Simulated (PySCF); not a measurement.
A molecule has these computed properties:

- highest occupied level (PBE0/def2-TZVPD, PySCF; gas phase, geometry B3LYP-D3(BJ)/def2-TZVP): -9.05 eV
- mean static polarisability (PBE0/def2-TZVPD, PySCF; gas phase, geometry B3LYP-D3(BJ)/def2-TZVP): 33.5 bohr³
- highest occupied level (PBE/def2-TZVPD, PySCF; gas phase, geometry B3LYP-D3(BJ)/def2-TZVP): -7.68 eV
- orbital gap (PBE/def2-TZVPD, PySCF; gas phase, geometry B3LYP-D3(BJ)/def2-TZVP): 5.13 eV
- orbital gap (PBE0/def2-TZVPD, PySCF; gas phase, geometry B3LYP-D3(BJ)/def2-TZVP): 7.25 eV
- mean static polarisability (PBE/def2-TZVPD, PySCF; gas phase, geometry B3LYP-D3(BJ)/def2-TZVP): 36.6 bohr³
- dipole moment (PBE0/def2-TZVPD, PySCF; gas phase, geometry B3LYP-D3(BJ)/def2-TZVP): 0.06 D
- dipole moment (PBE/def2-TZVPD, PySCF; gas phase, geometry B3LYP-D3(BJ)/def2-TZVP): 0.07 D

Identify it.
(A) CCl3+ (SMILES Cl[C+](Cl)Cl)
(B) CH3Mg+ (SMILES [CH3][Mg+])
(C) ClFMg (SMILES [F][Mg][Cl])
(D) HClMg (SMILES [MgH][Cl])

C, ClFMg (SMILES [F][Mg][Cl]). The others differ: CH3Mg+ (SMILES [CH3][Mg+]) has orbital gap 2.95 eV (PBE/def2-TZVPD, PySCF; gas phase, geometry PBE0-D3(BJ)/def2-TZVP) and highest occupied level -12.15 eV (PBE/def2-TZVPD, PySCF; gas phase, geometry PBE0-D3(BJ)/def2-TZVP); CCl3+ (SMILES Cl[C+](Cl)Cl) has highest occupied level -13.98 eV (PBE/def2-TZVPD, PySCF; gas phase, geometry PBE0-D3(BJ)/def2-SVP) and orbital gap 3.19 eV (PBE/def2-TZVPD, PySCF; gas phase, geometry PBE0-D3(BJ)/def2-SVP); HClMg (SMILES [MgH][Cl]) has dipole moment 1.61 D (PBE0/def2-TZVPD, PySCF; gas phase, geometry r2SCAN-D4/def2-TZVPD) and mean static polarisability 42.3 bohr³ (PBE0/def2-TZVPD, PySCF; gas phase, geometry r2SCAN-D4/def2-TZVPD).
